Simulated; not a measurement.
The end point of a relaxation of VO2. Space group P4₂/mnm (No. 136), rutile type. Computed with PBEsol (plane waves to 420 eV, PAW, scalar-relativistic).

```cif
data_O4V2
_chemical_formula_sum 'V2 O4'
_space_group_name_H-M_alt 'P 1'
_space_group_IT_number 1
_cell_length_a 4.53637
_cell_length_b 4.53637
_cell_length_c 2.80229
_cell_angle_alpha 90.000
_cell_angle_beta 90.000
_cell_angle_gamma 90.000
loop_
_space_group_symop_operation_xyz
  'x, y, z'
loop_
_atom_site_label
_atom_site_type_symbol
_atom_site_fract_x
_atom_site_fract_y
_atom_site_fract_z
_atom_site_occupancy
V1 V 0.50000 0.50000 0.50000 1
V2 V 0.00000 0.00000 0.00000 1
O1 O 0.79900 0.79900 0.50000 1
O2 O 0.29900 0.70100 0.00000 1
O3 O 0.70100 0.29900 0.00000 1
O4 O 0.20100 0.20100 0.50000 1
```

```yaml
volume_per_atom: 9.61 Å³
band_gap: zero (metallic)
Density of states at the Fermi level: about 0.50 states/eV/atom (0.05 eV Fermi–Dirac broadening, 10×10×17 k-mesh)
magnetic_moment: net 0.33 μB/atom, ferromagnetic
shortest_distances: O–V 1.90 Å; O–O 2.58 Å; V–V 2.80 Å
k-mesh: 10×10×17
```

Spin state reached: ferromagnetic (net 0.33 μB/atom), from parallel starting moments; other spin orders were not run from this start. No Hubbard U is applied.

The run could not lose the symmetry of its start: the end is stationary, and may be a saddle point rather than a minimum.

This is a high-temperature form of VO2; at low temperature it distorts.
